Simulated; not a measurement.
A run. Input:

Input:
```yaml
crystal:
  lattice:
    - [0.0, 3.0561871195, 3.0561871195]
    - [3.0561871195, 0.0, 3.0561871195]
    - [3.0561871195, 3.0561871195, 0.0]
  atoms:
    - { symbol: Yb, position: [0.5, 0.5, 0.5] }
    - { symbol: Sb, position: [0.0, 0.0, 0.0] }
kpoints:
  mp_grid: { grid: [12, 12, 12] }
basis: { xc_grid: 2 }
hamiltonian:
  xc: pbesol
  pseudopotentials: { kind: paw }
scf:
  occupations: { method: gaussian, width: 0.05 }
checkpoint: { read: metal.run }
output: { write_density: true, elf: true, volumetric_format: npy }
```

Output (shortened):

```
Pseudopotential: Yb, paw, valence charge 24
Pseudopotential: Sb, paw, valence charge 15
Functional definition: PBEsol
Crystal: 2 atoms, lattice volume = 57.091 Å³
Basis set: ecut = 420 eV, 1139 PW (Γ), exchange–correlation on 60×60×60 points (8 copies of the dense FFT grid, shifted against one another)
Bands: 28, of which v1, the nominal top of the filled ones, is band 20 counted from 1 (19 counted from 0)
Symmetry: 48 space group operations
Space group: Fm-3m (ITA 225), of the structure as read, at distance tolerance 3.9e-5 Å
k-points: 72 of 1728
Stability of the state it starts from, as read at its close in the unpolarized treatment …
iter 1 solved again at ethr=5.20e-8 eV; its pass at ethr=3.10e-3 eV (dr2=2.03e-5 eV) is discarded
SCF iter   1: F=—  HF=-20086.322133 eV  |F-HF|=—  |Δ(HF+E_count)|=         —  Δρ=6.59e-6  dr2=2.28e-8  ethr=5.20e-8  ⟨swp⟩=4.0  Hψ=15932  notcnv=0
preconditioner: auto → Kerker (q_TF=auto, 2.560 Å⁻¹)
SCF iter   2: F=-20086.322133 eV  HF=-20086.322133 eV  |F-HF|=1.18e-8  |Δ(HF+E_count)|=   1.47e-8  Δρ=3.93e-6  dr2=7.86e-9  ethr=5.83e-11  ⟨swp⟩=6.6  Hψ=8708  notcnv=0
SCF 1 converged in 2 iterations: F = -20086.322133 eV  dr2 = 7.86e-9
SCF converged after 2 iterations
Free energy (F): -20086.322133 eV
Harris-Foulkes:  -20086.322133 eV  (|F-HF|=1.18e-8)
Internal energy: -20086.317532 eV  (E = F + TS)
E sigma→0 (E₀):  -20086.319833 eV
Entropy (-TS):   -0.004601 eV (-2.300 meV/atom)
Fermi energy:    11.035666 eV
--- Per-component energies (eV) ---
  E_band       = -117.244337
  E_kinetic    = 569.812992
  E_local      = -7641.498449  (includes V_loc(G=0)·N_el)
  E_nonlocal   = 906.092035
  E_hartree    = 3360.771483
  E_xc         = -303.035766
  E_vxc        = -304.038501  (∫ρ·V_xc dr)
  E_paw        = -11729.882104  (= ΣΔE_a)
  E_vpaw       = -369.164196  (= ΣTr[D̂ρ^β])
  E_aug_tail   = 0.000001  (compensation charges beyond the density's cutoff)
  E_ewald      = -5250.038775
  E_core_change = 1.461051  (= ΣΔE_core)
  E_smearing   = -0.004601  (= −TS)
  E_closure    = 0.000000  (closes the sum)
  Σ components = -20086.322133   (vs F -20086.322133, Δ=0.00e0)
  [band-id]    e_kinetic+e_local+e_nonlocal+2·e_hartree+e_vxc+e_vpaw+e_augmentation_tail = -117.253152   (vs E_band -117.244337, Δ=-8.82e-3)
--- Band table (eV; the first three rows and the last of 72) ---
  k-point 0: bands = ["-40.1040", "-16.5272", "-16.5272", "-16.4950", "-16.4950", "-16.4950", "-12.3468", "-12.3468", "-12.3468", "1.4403", "10.4846", "10.4846", "10.4846", "10.7359", "10.7546", "10.7546", "10.7546", "12.7377", "12.7377", "12.7377", …
  k-point 1: bands = ["-40.1039", "-16.5279", "-16.5279", "-16.4950", "-16.4948", "-16.4948", "-12.3529", "-12.3459", "-12.3459", "1.5196", "10.4261", "10.4806", "10.4806", "10.7370", "10.7511", "10.7511", "10.7548", "11.9855", "12.3413", "12.3413", …
  k-point 2: bands = ["-40.1036", "-16.5298", "-16.5298", "-16.4949", "-16.4942", "-16.4942", "-12.3697", "-12.3435", "-12.3435", "1.7493", "10.0663", "10.4659", "10.4659", "10.7389", "10.7419", "10.7419", "10.7552", "11.0965", "11.7221", "11.7221", …
  k-point 71: bands = ["-40.1017", "-16.5327", "-16.5260", "-16.4931", "-16.4931", "-16.4886", "-12.3988", "-12.3988", "-12.3662", "3.0379", "9.2178", "9.2178", "9.2603", "10.6844", "10.6844", "10.7067", "10.7217", "10.7217", "10.7879", "10.8141", "14.8857", …
```

Cost: very roughly 6 core-seconds on shared cores.

The workflow started from an entry of the Crystallography Open Database (COD). Whether it is the stable phase at ambient conditions was not checked. The PBEsol relaxation kept the symmetry of its start; its stability against distortions is not shown here. The run is not spin-polarised. The 4f shell is in the valence. No Hubbard U is applied. Spin–orbit coupling is left out wherever it is not named.

Potentials: the later of the program's two PAW sets.

The program is a plane-wave DFT code.
